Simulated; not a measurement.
SiRu:
```
SiRu
1.0
    2.91295     0.00000     0.00000
    0.00000     2.91295     0.00000
    0.00000     0.00000     2.91295
Ru Si
1 1
Direct
  0.00000   0.00000   0.00000
  0.50000   0.50000   0.50000
```

This is the r²SCAN-relaxed structure.

Q: All from DFT-r²SCAN with PAW potentials, unless another level is named. Give the electronic character.

A: metallic (no gap).

Q: What about the formation energy from the elements (no fitted shifts)?

A: -63 kJ/mol of atoms.

Q: And the density of states at the Fermi level?

A: 0.10 states/eV per atom (mean over ±0.08 eV).

Space group Pm-3m (CsCl type). A made-up cell: these elements were put on the sites of a structure type; the Crystallography Open Database copy checked does not list it. Its standing as an ambient phase is unchecked. The r²SCAN relaxation kept the symmetry of its start; whether a distortion lowers the energy is not shown. The run is not spin-polarised. The references are the lowest solids computed at this level, not always the standard phases. Spin–orbit coupling is left out wherever it is not named.

Potentials: the later of the program's two PAW sets.
